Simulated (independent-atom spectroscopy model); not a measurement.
**X-ray reflectivity of WSe₂ / Al₂O₃**

Calculated: specular X-ray reflectivity by Parratt recursion with Névot-Croce roughness and Henke factors; no beam divergence or background; θ is the grazing angle of incidence, not 2θ. Photon energy 10000 eV; layers from the top.

| layer | density (g/cm³) | thickness (nm) | roughness of its top (nm) |
| --- | --- | --- | --- |
| WSe₂ | 8.5 | 48.6 | 0.94 |
| Al₂O₃ | 3.95 | substrate | 0.26 |

| θ (°) | log₁₀ R |
| --- | --- |
| 0.07 | -0.01 |
| 0.09 | -0.01 |
| 0.11 | -0.02 |
| 0.13 | -0.02 |
| 0.15 | -0.02 |
| 0.17 | -0.03 |
| 0.19 | -0.03 |
| 0.21 | -0.04 |
| 0.23 | -0.05 |
| 0.25 | -0.06 |
| 0.27 | -0.09 |
| 0.29 | -0.17 |
| 0.31 | -0.55 |
| 0.33 | -1.06 |
| 0.35 | -0.94 |
| 0.37 | -1.57 |
| 0.39 | -1.25 |
| 0.41 | -1.79 |
| 0.43 | -1.70 |
| 0.45 | -1.68 |
| 0.47 | -2.39 |
| 0.49 | -1.94 |
| 0.51 | -2.05 |
| 0.53 | -2.79 |
| 0.55 | -2.24 |
| 0.57 | -2.31 |
| 0.59 | -3.15 |
| 0.61 | -2.57 |
| 0.63 | -2.52 |
| 0.65 | -3.32 |
| 0.67 | -2.99 |
| 0.69 | -2.72 |
| 0.71 | -3.27 |
| 0.73 | -3.59 |
| 0.75 | -2.97 |
| 0.77 | -3.22 |
| 0.79 | -4.54 |
| 0.81 | -3.32 |
| 0.83 | -3.26 |
| 0.85 | -4.20 |

The reflectivity stays below one half from 0.31° on. Away from its ends the grid shows 9 minima deeper than 0.02 in log₁₀ R, and log₁₀ R is -4.2 at 0.85°. Above the critical angle this step would barely resolve the fastest fringes.
